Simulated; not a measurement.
CaGaSiH, vacancy hop by nudged elastic band

Launch command:

```bash
dft run input.yaml --threads 4 --pin off --max-ram 8192MiB --backend cpu --events-out ev --progress --plain --runs-dir out
```

Input:

```yaml
crystal:
  lattice:
    - [8.25204858, 1.49e-06, 0.0]
    - [-4.126022, 7.14648502, 0.0]
    - [0.0, 0.0, 4.803456]
  atoms:
    - { symbol: H, position: [0.3363301, 0.16799736, 0.92682361] }
    - { symbol: Si, position: [0.1674755, 0.33457231, 0.43191817] }
    - { symbol: Ga, position: [0.33337712, 0.16848852, 0.55400958] }
    - { symbol: Ca, position: [0.0016355, -0.00119256, 0.0013246] }
    - { symbol: H, position: [0.33419767, 0.6636798, 0.92831306] }
    - { symbol: Si, position: [0.16701425, 0.83267038, 0.43666314] }
    - { symbol: Ga, position: [0.33353142, 0.66758206, 0.56415396] }
    - { symbol: Ca, position: [0.00098504, 0.49946352, 0.00393061] }
    - { symbol: H, position: [0.83543013, 0.16537044, 0.92881637] }
    - { symbol: Ga, position: [0.83642464, 0.16523062, 0.55054429] }
    - { symbol: Ca, position: [0.50457785, -0.00060711, 0.00701063] }
    - { symbol: H, position: [0.83022995, 0.66466856, 0.91834628] }
    - { symbol: Si, position: [0.6621409, 0.82954579, 0.43332835] }
    - { symbol: Ga, position: [0.83241213, 0.66636749, 0.55770963] }
    - { symbol: Ca, position: [0.50001231, 0.49203392, -0.00363222] }
kpoints:
  mp_grid: { grid: [2, 2, 3] }
magnetization:
  spin_polarized: false
scf:
  occupations: { method: fermi_dirac, width: 0.1 }
hamiltonian:
  pseudopotentials: { kind: paw }
  xc: pbe
basis:
  ecutwfc: 420
neb:
  images: 3
  relax_end_points: true
  climbing: true
  f_tol: 0.05
  max_iterations: 40
  order_check: false
  final_atoms:
    - { symbol: H, position: [0.3363301, 0.16799736, 0.92682361] }
    - { symbol: Si, position: [0.1674755, 0.33457231, 0.43191817] }
    - { symbol: Ga, position: [0.33337712, 0.16848852, 0.55400958] }
    - { symbol: Ca, position: [0.0016355, -0.00119256, 0.0013246] }
    - { symbol: H, position: [0.33419767, 0.6636798, 0.92831306] }
    - { symbol: Si, position: [0.66189873, 1.33011979, 0.42940575] }
    - { symbol: Ga, position: [0.33353142, 0.66758206, 0.56415396] }
    - { symbol: Ca, position: [0.00098504, 0.49946352, 0.00393061] }
    - { symbol: H, position: [0.83543013, 0.16537044, 0.92881637] }
    - { symbol: Ga, position: [0.83642464, 0.16523062, 0.55054429] }
    - { symbol: Ca, position: [0.50457785, -0.00060711, 0.00701063] }
    - { symbol: H, position: [0.83022995, 0.66466856, 0.91834628] }
    - { symbol: Si, position: [0.6621409, 0.82954579, 0.43332835] }
    - { symbol: Ga, position: [0.83241213, 0.66636749, 0.55770963] }
    - { symbol: Ca, position: [0.50001231, 0.49203392, -0.00363222] }
```

Origin of the cell: a database entry, scaled a little.

The cell is 2×2×1 cells of CaGaSiH with one Si taken out; atom 6 (Si) hops into the empty site, 4.09 Å away before the end points are relaxed. All atoms were shaken by about 0.02 Å first.

Output (shortened):

```
Warning: neb: disabling space-group detection — the band's intermediate images generally break the endpoint symmetry, so no spatial operation reduces the k-mesh or symmetrises the density, ex […]
Pseudopotentials: kind: paw
Pseudopotential: H, paw, valence charge 1, recommended cutoff 420 eV (normal), H.paw
Pseudopotential: Si, paw, valence charge 4, recommended cutoff 420 eV (normal), Si.paw
Pseudopotential: Ga, paw, valence charge 13, recommended cutoff 420 eV (normal), Ga.paw
Pseudopotential: Ca, paw, valence charge 10, recommended cutoff 420 eV (normal), Ca.paw
Functional definition: PBE
  exchange = pbe_x(kappa = kappa, mu = beta*pi^2/3)
  correlation = pbe_c(beta = beta)
parallel-image band execution: 3 concurrent image workers
NEB image 0
Crystal: 15 atoms, lattice volume = 283.275 Å³
[… 12 lines left out …]
Initial density: superposition of atomic densities (neutral atoms: chi_scale 0, normalization atom), corrected by the library's trained network
Functional: x = pbe(κ = 0.804, μ = 0.219515), c = pbe(β = 0.066725)
SCF iter   1: F=—  HF=-24374.778730 eV  Δρ=2.40e-3  dr2=5.34e-2
SCF iter   2: F=—  HF=-24374.777277 eV  Δρ=1.62e-3  dr2=3.18e-2
SCF iter   3: F=—  HF=-24374.773227 eV  Δρ=7.66e-4  dr2=4.77e-3
[… 3 lines left out …]
SCF iter   7: F=—  HF=-24374.771659 eV  Δρ=1.87e-5  dr2=1.40e-6
SCF iter   8: F=—  HF=-24374.771660 eV  Δρ=1.35e-5  dr2=5.06e-7
SCF iter   9: F=-24374.771659 eV  HF=-24374.771660 eV  Δρ=4.95e-6  dr2=8.29e-8
NEB iter   1: max|band force component| = 1.330e2 eV/Å  barrier→ = 54.6917 eV  barrier← = 54.6917 eV  Δτ_max = 0.2000 Å  (60 SCF iters)
NEB iter   2: max|band force component| = 5.939e1 eV/Å  barrier→ = 23.1690 eV  barrier← = 23.1690 eV  Δτ_max = 0.2000 Å  (33 SCF iters)
NEB iter   3: max|band force component| = 2.860e1 eV/Å  barrier→ = 11.2734 eV  barrier← = 11.2734 eV  Δτ_max = 0.2000 Å  (30 SCF iters)
NEB iter   4: max|band force component| = 1.335e1 eV/Å  barrier→ = 6.1166 eV  barrier← = 6.1166 eV  Δτ_max = 0.2000 Å  (31 SCF iters)
NEB iter   5: max|band force component| = 6.134e0 eV/Å  barrier→ = 3.8379 eV  barrier← = 3.8379 eV  Δτ_max = 0.1984 Å  (31 SCF iters)
NEB iter   6: max|band force component| = 2.865e0 eV/Å  barrier→ = 2.9542 eV  barrier← = 2.9542 eV  Δτ_max = 0.1844 Å  (30 SCF iters)
NEB iter   7: max|band force component| = 1.202e0 eV/Å  barrier→ = 2.6485 eV  barrier← = 2.6485 eV  Δτ_max = 0.1155 Å  (27 SCF iters)
NEB iter   8: max|band force component| = 5.509e-1 eV/Å  barrier→ = 2.5426 eV  barrier← = 2.5426 eV  Δτ_max = 0.0884 Å  (26 SCF iters)
NEB iter   9: max|band force component| = 2.070e-1 eV/Å  barrier→ = 2.4931 eV  barrier← = 2.4931 eV  CI = image 2  Δτ_max = 0.0460 Å  (24 SCF iters)
NEB iter  10: max|band force component| = 1.348e-1 eV/Å  barrier→ = 2.4815 eV  barrier← = 2.4815 eV  CI = image 2  Δτ_max = 0.0222 Å  (21 SCF iters)
NEB iter  11: max|band force component| = 4.762e-2 eV/Å  barrier→ = 2.4765 eV  barrier← = 2.4765 eV  CI = image 2  Δτ_max = 0.0229 Å  (21 SCF iters)
NEB iter  12: max|band force component| = 4.521e-2 eV/Å  barrier→ = 2.4744 eV  barrier← = 2.4744 eV  CI = image 2  Δτ_max = 0.0739 Å  (8 SCF iters)
NEB iter  13: max|band force component| = 2.012e-1 eV/Å  barrier→ = 2.4686 eV  barrier← = 2.4686 eV  CI = image 2  Δτ_max = 0.0373 Å  (9 SCF iters)
NEB iter  14: max|band force component| = 9.110e-2 eV/Å  barrier→ = 2.4645 eV  barrier← = 2.4645 eV  CI = image 2  Δτ_max = 0.0738 Å  (23 SCF iters)
NEB iter  15: max|band force component| = 8.066e-2 eV/Å  barrier→ = 2.4561 eV  barrier← = 2.4561 eV  CI = image 2  Δτ_max = 0.0738 Å  (26 SCF iters)
NEB iter  16: max|band force component| = 9.800e-2 eV/Å  barrier→ = 2.4477 eV  barrier← = 2.4477 eV  CI = image 2  Δτ_max = 0.0739 Å  (26 SCF iters)
NEB iter  17: max|band force component| = 5.530e-2 eV/Å  barrier→ = 2.4327 eV  barrier← = 2.4327 eV  CI = image 2  Δτ_max = 0.0738 Å  (26 SCF iters)
NEB iter  18: max|band force component| = 7.583e-2 eV/Å  barrier→ = 2.4301 eV  barrier← = 2.4301 eV  CI = image 2  Δτ_max = 0.0369 Å  (25 SCF iters)
NEB iter  19: max|band force component| = 5.380e-2 eV/Å  barrier→ = 2.4277 eV  barrier← = 2.4277 eV  CI = image 2  Δτ_max = 0.0647 Å  (23 SCF iters)
NEB iter  20: max|band force component| = 3.710e-2 eV/Å  barrier→ = 2.4221 eV  barrier← = 2.4222 eV  CI = image 2  Δτ_max = 0.0440 Å  (22 SCF iters)
NEB iter  21: max|band force component| = 4.597e-2 eV/Å  barrier→ = 2.4199 eV  barrier← = 2.4199 eV  CI = image 2  Δτ_max = 0.0000 Å  (7 SCF iters)
--- NEB band (5 images, 21 band iterations, 529 SCF iterations, 125 more in tests of the images' electronic states and relaxations of end points) ---
  forward barrier  = 2.419899 eV
  backward barrier = 2.419912 eV
  lagrangian_above_aufbau_ev (what the smearing adds, to first order; not taken off the barriers): saddle image -0.048431 eV, end points -0.087649 and -0.087920 eV
  climbing image's point = of an order that was not read
  energies are F+E_penalty+E_count in eV, relative to image 0
  image     s (Å)  Δ vs image 0  max|band force component| (eV/Å)
      0    0.0000      0.000000                                 —
      1    1.4983      1.020696                          4.597e-2
  *   2    3.0030      2.419899                          1.830e-2
      3    4.5677      1.514268                          4.051e-2
      4    6.1242     -0.000013                                 —
```

The converged band:

```
image  path over all atoms (Å)  ΔF (eV)   Si x     y  z (Å)
    0                     0.00    0.000  -2.11  5.98   2.23
    1                     1.50    1.021  -1.63  6.37   2.11
    2                     3.00    2.420  -0.72  7.33   2.19
    3                     4.57    1.514  -0.40  8.70   2.06
    4                     6.12    0.000  -0.04  9.55   2.22
```

Relaxed start, forces in eV/Å:

```xyz
15
Lattice="8.252 0.000 0.000 -4.126 7.146 0.000 0.000 0.000 4.803" Properties=species:S:1:pos:R:3:forces:R:3 pbc="T T T" image=0
H     2.510    1.435    4.339    0.000    0.000    0.001
Si    0.010    2.314    2.227   -0.001   -0.003   -0.002
Ga    2.307    1.318    2.565    0.002    0.002   -0.002
Ca    0.010   -0.008   -0.043    0.000   -0.001    0.001
H     0.010    4.756    4.429    0.000   -0.001    0.006
Si   -2.105    5.977    2.227   -0.003    0.001   -0.003
Ga    0.010    4.756    2.612    0.000    0.000    0.000
Ca   -1.938    3.631    0.127   -0.001   -0.001    0.001
H     5.762    1.435    4.339    0.000    0.001    0.000
Ga    5.965    1.318    2.565   -0.002    0.001   -0.001
Ca    4.136   -0.141    0.127    0.000    0.000    0.001
H     4.136    4.252    4.340    0.000   -0.001    0.000
Si    2.125    5.977    2.227    0.003    0.001   -0.003
Ga    4.136    4.486    2.565    0.000   -0.002   -0.002
Ca    1.958    3.631    0.127    0.001    0.000    0.002
```

Highest image (2), forces in eV/Å:

```xyz
15
Lattice="8.252 0.000 0.000 -4.126 7.146 0.000 0.000 0.000 4.803" Properties=species:S:1:pos:R:3:forces:R:3 pbc="T T T" image=2
H     1.522    1.388    4.564    0.008   -0.004    0.000
Si   -0.254    2.512    1.995   -0.007    0.000    0.015
Ga    1.406    1.082    2.931    0.013   -0.013    0.003
Ca    0.029   -0.137    0.398   -0.001   -0.005    0.001
H     0.010    4.728    4.320    0.002   -0.005    0.001
Si   -0.722    7.331    2.189   -0.012    0.005   -0.017
Ga   -0.026    4.918    2.493    0.000    0.008   -0.005
Ca   -1.892    3.581   -0.064   -0.017    0.010    0.006
H     5.907    1.457    4.158   -0.004    0.010   -0.004
Ga    5.829    1.278    2.426    0.009   -0.009   -0.018
Ca    4.779   -0.336   -0.089   -0.016   -0.009    0.015
H     4.462    4.744    4.371    0.012    0.005   -0.014
Si    2.319    5.833    2.367    0.011    0.007    0.005
Ga    4.669    4.954    2.589    0.005   -0.001    0.014
Ca    2.008    3.582    0.108   -0.004    0.002   -0.001
```

Relaxed end, forces in eV/Å:

```xyz
15
Lattice="8.252 0.000 0.000 -4.126 7.146 0.000 0.000 0.000 4.803" Properties=species:S:1:pos:R:3:forces:R:3 pbc="T T T" image=4
H     2.071    0.675    4.337    0.000    0.000    0.000
Si    0.060    2.403    2.224   -0.001    0.000    0.000
Ga    2.071    0.910    2.562    0.000    0.001    0.000
Ca   -0.107    0.057    0.126   -0.001    0.001    0.000
H    -0.430    5.008    4.337    0.000    0.000    0.000
Si   -0.045    9.549    2.225    0.001    0.000    0.000
Ga   -0.227    4.890    2.562    0.001    0.000    0.000
Ca   -2.055    3.432    0.126    0.000   -0.001    0.000
H     6.197    1.182    4.428    0.000    0.000    0.002
Ga    6.197    1.182    2.611    0.000    0.000   -0.002
Ca    4.248    0.057    0.126    0.001    0.001    0.000
H     4.572    5.008    4.337    0.000    0.000   -0.001
Si    2.071    5.886    2.225    0.000    0.001    0.000
Ga    4.369    4.890    2.562   -0.001   -0.001    0.000
Ca    2.070    3.564   -0.046    0.001    0.000    0.000
```

Barrier of this path: 2.42 eV forwards, 2.42 eV backwards, after 21 band iterations.

Caveats: the k mesh is coarse if the cell is a metal; a small cell with a neutral vacancy and no spin, whose shape can make like sites unlike; the cell is held at a rescaled volume, and strain moves barriers; the hop was drawn among near neighbours and need not be the easiest path; few images and a loose tolerance, and neither the top nor the ends were tested for their order; another atom moves far along the path.

It ran for 8.4 min on 4 threads of Arm Neoverse V1 (shared host), peak memory 1.3 GiB, from the program's own first density.
